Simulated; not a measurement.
Clean, relaxed (010) surface of TiGe₂, space group Fddd (No. 70) (top face towards +c; atoms held fixed, by place in the list: 1, 2, 3, 4, 5, 6):

```xyz
15
Lattice="4.9924 0.0000 0.0000 -2.4962 4.2630 0.0000 0.0000 0.0000 25.7325" Properties=species:S:1:pos:R:3 pbc="T T T"
Ti   -1.2481    2.1315    8.5000
Ge    1.2481    3.5666    8.5000
Ge    1.2481    0.6963    8.5000
Ti    2.4962    0.0000   10.6831
Ge    2.4962    2.8278   10.6831
Ge    0.0000    1.4351   10.6831
Ti    1.2481    2.1315   12.8818
Ge   -1.2370    3.5510   12.8836
Ge    3.7332    0.7120   12.8836
Ti    0.0000    0.0000   15.0360
Ge    0.0450    2.8533   15.1146
Ge    2.4512    1.4097   15.1146
Ti   -1.2481    2.1315   17.1987
Ge    1.3263    3.5652   17.3676
Ge    1.1699    0.6978   17.3676
```

Theory: DFT PBEsol, scalar-relativistic, plane waves, PAW. Settings: cutoff 420 eV, Γ-centred mesh 7×7×1 on the computed 15-atom cell, Gaussian smearing of 0.10 eV; no spin polarisation. The cell repeats along c with a dipole correction in the vacuum.

Li (atom) is adsorbed on the top face, one adsorbate per 21.3 Å², and relaxed from 2 starting sites (fractions of a and b). The adsorption energy is E(slab + adsorbate) − E(slab) − E(free adsorbate, spin-polarised where open-shell). Heights count from the highest slab atom after relaxation. Δφ is the top face's. Δp counts per cell along +c. Bonded neighbours lie within 1.25 times the sum of covalent radii (1.35 for H) and, on that scale, within 12 % of the closest. With the adsorbate the cell is lengthened along c to keep the vacuum.

```csv
start,ends at,E_ads (eV),height (Å),shortest contact,Δφ (eV),Δp (e·Å)
"top (Ge) at (0.68, 0.84)","(0.50, 0.50), 2 bonded neighbours (Ge)",-1.95,2.02,Li–Ge 2.49 Å,-1.94,+0.227
"hollow (Ge-Ti-Ge) at (0.00, 0.83)","(0.00, 0.00), 2 bonded neighbours (Ge)",-1.83,2.15,Li–Ge 2.56 Å,-1.92,+0.224
```

Among the sites tried, the lowest end comes from the top (Ge) at (0.68, 0.84) start; other sites may lie lower.

Each end is the local minimum or symmetric point that its start leads to.

Cost: 3 runs of about 44 core-minutes in all, on AMD EPYC 9R45 (Zen 5) (shared hosts).